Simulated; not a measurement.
hypothetical Cu (diamond)

```cif
data_Cu2
_chemical_formula_sum 'Cu2'
_space_group_name_H-M_alt 'P 1'
_space_group_IT_number 1
_cell_length_a 3.69870
_cell_length_b 3.69870
_cell_length_c 3.69870
_cell_angle_alpha 60.000
_cell_angle_beta 60.000
_cell_angle_gamma 60.000
loop_
_space_group_symop_operation_xyz
  'x, y, z'
loop_
_atom_site_label
_atom_site_type_symbol
_atom_site_fract_x
_atom_site_fract_y
_atom_site_fract_z
_atom_site_occupancy
Cu1 Cu 0.25000 0.25000 0.25000 1
Cu2 Cu 0.00000 0.00000 0.00000 1
```

The volume is varied about the relaxed value V₀ at fixed cell shape. Symmetry pins the atoms to their sites.

Level of theory: PBEsol (plane waves to 420 eV, PAW, scalar-relativistic). k mesh 15×15×15 (Γ-centred), Fermi-Dirac smearing 0.05 eV. E stands for the smeared free energy. Cu is run without spin polarisation. Cu was placed on the diamond prototype; in this space group it isn't among the measured cells at hand, so it is a hypothetical phase, unless it forms under other conditions; the measured ambient cells at hand have space group No. 225. Cu was relaxed with its symmetry unable to fall. The zero of ΔE is the relaxed starting cell. The last digit holds for this mesh only.

| V (Å³/atom) | ΔE (meV/atom) |
|---|---|
| 15.027 | 137.4 |
| 15.504 | 89.8 |
| 15.981 | 54.2 |
| 16.459 | 28.8 |
| 16.936 | 12.1 |
| 17.413 | 2.9 |
| 17.890 | 0.0 |
| 18.367 | 2.5 |
| 18.844 | 9.7 |
| 19.321 | 20.8 |
| 19.798 | 35.2 |
| 20.275 | 52.4 |
| 20.752 | 72.1 |

**Question.** What is the fitted pressure derivative B₀′?

**Answer.** 5.0.

**Question.** What bulk modulus B₀ follows from a third-order Birch-Murnaghan fit?

**Answer.** 67.8 GPa.

(A scan under strain: stresses follow from slopes of the energy per volume, elastic moduli from its curvatures.)
